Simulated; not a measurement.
A starting guess for GeMo2C:

```
CELL_PARAMETERS angstrom
      3.04755     0.00000     0.00000
     -1.52378     2.63926     0.00000
      0.00000     0.00000    13.14887
ATOMIC_POSITIONS crystal
  Ge 0.66667 0.33333 0.25000
  Ge 0.33333 0.66667 0.75000
  Mo 0.66667 0.33333 0.91065
  Mo 0.33333 0.66667 0.08935
  Mo 0.33333 0.66667 0.41065
  Mo 0.66667 0.33333 0.58935
  C  0.00000 0.00000 0.00000
  C  0.00000 0.00000 0.50000
```

Q: What pressure and largest force component does the unnamed program at the r²SCAN level (PAW) find here?

A: 0.3 GPa and 0.15 eV/Å.

Q: Cell and atoms are relaxed under the start's symmetry. What changes?

A: The volume grows by 0.3 % and the energy changes by -27 meV/atom; space group P6_3/mmc. Structure at the end of this first relaxation, on a coarse k-mesh:
```
CELL_PARAMETERS angstrom
      3.12993     0.00000     0.00000
     -1.56496     2.71060     0.00000
      0.00000     0.00000    12.49882
ATOMIC_POSITIONS crystal
  Ge 0.66667 0.33333 0.25000
  Ge 0.33333 0.66667 0.75000
  Mo 0.66667 0.33333 0.91002
  Mo 0.33333 0.66667 0.08998
  Mo 0.33333 0.66667 0.41002
  Mo 0.66667 0.33333 0.58998
  C  0.00000 0.00000 0.00000
  C  0.00000 0.00000 0.50000
```

The start of the workflow was typed in or built on a structure type; neither database checked (COD, Materials Project) lists it. Whether it is the stable phase at ambient conditions was not checked. The cell was relaxed with r²SCAN under the symmetry of its start; whether a distortion lowers the energy is not shown. The run is not spin-polarised.

Potentials: the earlier of the program's two PAW sets. The files were generated under PBE; for other functionals the program regenerates the frozen cores, and for LDA and PBEsol the local potential too.
